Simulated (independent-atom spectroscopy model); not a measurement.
Simulated: angle-resolved photoelectron peak ratio of a uniform film on a substrate, with effective attenuation lengths from TPP-2M inelastic mean free paths (nominal band gaps) corrected for elastic scattering by the single-scattering albedo, Dirac-Hartree-Slater cross sections, magic-angle geometry in the dipole approximation. Angles are from the surface normal. Film SnO₂ (6.7 g/cm³) on SrTiO₃ (5.12 g/cm³), photon energy 9251.7 eV, peaks Sn 2p3/2 (film) and Ti 1s (substrate).

Attenuation lengths: 6.33 nm for the film peak in the film, 5.23 nm for the substrate peak in the film and 5.83 nm in the substrate.

Q: The model is R = R∞·[1 − exp(−d/(L_f cos θ))]/exp(−d/(L_s cos θ)), with L_f and L_s the lengths of the film and substrate peaks in the film, and R∞ = 2.124 the ratio of the two bulk signals. How thick is the film?

| emission angle (°) | film/substrate ratio |
| --- | --- |
| 0 | 9.68 |
| 10 | 10.0 |
| 20 | 11.1 |
| 30 | 13.5 |
| 40 | 18.5 |
| 45 | 23.0 |
| 50 | 30.4 |
| 55 | 43.6 |

A: d = 9.3 nm. At normal emission 1 − exp(−d/L_f) = 0.770 and exp(−d/L_s) = 0.169, which gives R ≈ 9.68.
